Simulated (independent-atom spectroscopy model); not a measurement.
Calculated for a thin film: kinematic factor at the mean atomic weight, Rutherford cross section in the laboratory frame with L'Ecuyer screening, area = atoms × cross section. Energy loss, isotope splitting and nuclear resonances are left out, resolution is ideal, and atoms about as light as the ion give no peak. Conditions: 1.5 MeV ⁴He ions, scattering angle 120°.

Q: Which composition gives this spectrum?

```
energy (keV)  relative intensity
         695                0.60
        1067                0.36
        1291                10.8
        1416               100.0
```

In this model the signal per atom, relative to the largest, is 0.00905 for the peak at 695, 0.0433 for the peak at 1067, 0.185 for the peak at 1291, 1.00 for the peak at 1416.

A. Pb₁₀Br₇ClO₁₀
B. Pb₁₂Br₇ClO₈
C. Pb₁₂BrCl₇O₈
D. Pb₁₀Br₉Cl₂O₉

A: B. Assignments: 695 O, 1067 Cl, 1291 Br, 1416 Pb. Intensity over signal per atom gives O 0.60/0.00905 ≈ 67, Cl 0.36/0.0433 ≈ 8.3, Br 10.8/0.185 ≈ 58, Pb 100.0/1.00 ≈ 100, in the ratio 8 : 1 : 7 : 12.
